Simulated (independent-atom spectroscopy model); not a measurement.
Calculated: angle-resolved photoelectron peak ratio of a uniform film on a substrate, with effective attenuation lengths from TPP-2M inelastic mean free paths (nominal band gaps) corrected for elastic scattering by the single-scattering albedo, Dirac-Hartree-Slater cross sections, magic-angle geometry in the dipole approximation. Angles are from the surface normal. Film CeO₂ (6.89 g/cm³) on SiC (3.21 g/cm³), photon energy 9251.7 eV, peaks Ce 2p3/2 (film) and Si 1s (substrate).

Attenuation lengths: 4.25 nm for the film peak in the film, 8.19 nm for the substrate peak in the film and 11.2 nm in the substrate.

Problem. The model is R = R∞·[1 − exp(−d/(L_f cos θ))]/exp(−d/(L_s cos θ)), with L_f and L_s the lengths of the film and substrate peaks in the film, and R∞ = 2.348 the ratio of the two bulk signals. How thick is the film?

```csv
emission angle (°),film/substrate ratio
0,1.24
10,1.26
20,1.32
30,1.44
40,1.64
45,1.78
50,1.97
55,2.23
```

Solution. d = 2.2 nm. At normal emission 1 − exp(−d/L_f) = 0.404 and exp(−d/L_s) = 0.764, which gives R ≈ 1.24.
